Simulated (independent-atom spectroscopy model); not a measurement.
X-ray reflectivity of MoSe₂ / Si

Simulated: specular X-ray reflectivity by Parratt recursion with Névot-Croce roughness and Henke factors; no beam divergence or background; θ is the grazing angle of incidence, not 2θ. Photon energy 8047.8 eV; layers from the top.

```csv
layer,density (g/cm³),thickness (nm),roughness of its top (nm)
MoSe₂,6.4,12.2,0.34
Si,2.33,substrate,0.41
```

(θ (°), log₁₀ R): (0.100, -0.01), (0.150, -0.02), (0.200, -0.03), (0.250, -0.07), (0.300, -0.15), (0.350, -0.33), (0.400, -0.71), (0.450, -1.43), (0.500, -2.35), (0.550, -1.90), (0.600, -1.76), (0.650, -1.86), (0.700, -2.16), (0.750, -2.70), (0.800, -3.34), (0.850, -2.97), (0.900, -2.70), (0.950, -2.66), (1.000, -2.79), (1.050, -3.11), (1.100, -3.65), (1.150, -4.01), (1.200, -3.59), (1.250, -3.35), (1.300, -3.32), (1.350, -3.44), (1.400, -3.74), (1.450, -4.24), (1.500, -4.54), (1.550, -4.15), (1.600, -3.92), (1.650, -3.87), (1.700, -3.97), (1.750, -4.24), (1.800, -4.69), (1.850, -5.01), (1.900, -4.68), (1.950, -4.43), (2.000, -4.36), (2.050, -4.44)

The reflectivity stays below one half from 0.35° on. Away from its ends the grid shows 5 minima deeper than 0.02 in log₁₀ R, and log₁₀ R is -4.4 at 2.05°.
